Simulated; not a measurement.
# Notes on a calculation: ThSb₂ (CdI2-type structure)

The computed numbers are results of PBEsol, scalar-relativistic (no spin polarisation) in a plane-wave PAW code at 420 eV, 8×8×6 k-mesh, Gaussian smearing of 0.05 eV. The datasets are the program's generated set soft_2.

This is a trial structure; measured cells of the compound in the Crystallography Open Database are in space group P4/nmm.

The first cell:

```
Th Sb
1.0
     4.68861    0.00000    0.00000
    -2.34431    4.06046    0.00000
     0.00000    0.00000    7.56370
Th Sb
1 2
Direct
  0.00000 0.00000 0.00000
  0.33333 0.66667 0.25200
  0.66667 0.33333 0.74800
```

The runs in order:

| run | level | k-mesh | kind | V (Å³/atom) | P (GPa) | E − E(final) (meV/atom) | gap on the mesh (eV) |
| --- | --- | --- | --- | --- | --- | --- | --- |
| 1 | PBEsol | 6×6×4 | fixed cell | 48.00 | -6.2 | – | metal |
| 2 | PBEsol | 6×6×4 | shape and atoms relaxed, volume fixed | 48.00 | -0.7 | – | metal |
| 3 | PBEsol | 6×6×4 | shape and atoms relaxed, volume fixed | 47.78 | -0.8 | – | metal |
| 4 | PBEsol | 6×6×4 | shape and atoms relaxed, volume fixed | 45.39 | -1.1 | – | metal |
| 5 | PBEsol | 6×6×4 | shape and atoms relaxed, volume fixed | 43.12 | -1.9 | – | metal |
| 6 | PBEsol | 6×6×4 | shape and atoms relaxed, volume fixed | 40.97 | -3.6 | – | metal |
| 7 | PBEsol | 8×8×6 | shape and atoms relaxed, volume fixed | 40.97 | -3.5 | 23.6 | metal |
| 8 | PBEsol | 8×8×6 | shape and atoms relaxed, volume fixed | 40.00 | -4.1 | 0.0 | metal |

At this volume the pressure is -4.1 GPa, so the search was stopped short, and this level's equilibrium lies at a smaller volume.

The final structure (symmetry read at 0.01 Å). Symmetry: P-3m1, No. 164, trigonal system. Conventional cell: a = 4.887 Å, b = 4.887 Å, c = 5.801 Å, α = 90.00°, β = 90.00°, γ = 120.00°. Th (site symmetry -3m) is surrounded by 6 Sb at 3.19 Å. Around Sb (site symmetry 3m) lie 3 Th at 3.19 Å. (Neighbours are counted to 15 % beyond the shortest distance.)

| atom | site | symmetry | x | y | z |
| --- | --- | --- | --- | --- | --- |
| Th | 1a | -3m. | 0.0000 | 0.0000 | 0.0000 |
| Sb | 2d | 3m. | 0.3333 | 0.6667 | 0.2557 |

- At the final geometry the gap, band path included, is zero (metallic).
- The runs in the table took roughly 8 core-minutes.

**What lies behind the numbers.**

A formal count (Th⁴⁺, Sb³⁻) falls 2 electrons a formula unit short of closing the anions' shells, so the anion bands keep holes, which fits the metal found.

Scalar-relativistic only: spin–orbit splittings of the heavy atoms' levels are missing.
